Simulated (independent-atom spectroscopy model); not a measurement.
**Angle-resolved photoemission from 1.3 nm VO₂ on GaN**

Calculated: angle-resolved photoelectron peak ratio of a uniform film on a substrate, with effective attenuation lengths from TPP-2M inelastic mean free paths (nominal band gaps) corrected for elastic scattering by the single-scattering albedo, Dirac-Hartree-Slater cross sections, magic-angle geometry in the dipole approximation. Angles are from the surface normal. Film VO₂ (4.17 g/cm³) on GaN (6.15 g/cm³), photon energy 5414.7 eV, peaks V 2s (film) and Ga 2s (substrate).

Attenuation lengths: 7.00 nm for the film peak in the film, 6.14 nm for the substrate peak in the film and 5.36 nm in the substrate.

The ratio is R = R∞·[1 − exp(−d/(L_f cos θ))]/exp(−d/(L_s cos θ)), with L_f and L_s the first two lengths and R∞ = 0.3720 the ratio of the bulk signals, which holds the third.

```csv
emission angle (°),film/substrate ratio
0,0.0779
10,0.0792
20,0.0835
30,0.0916
40,0.106
45,0.116
50,0.130
55,0.149
```
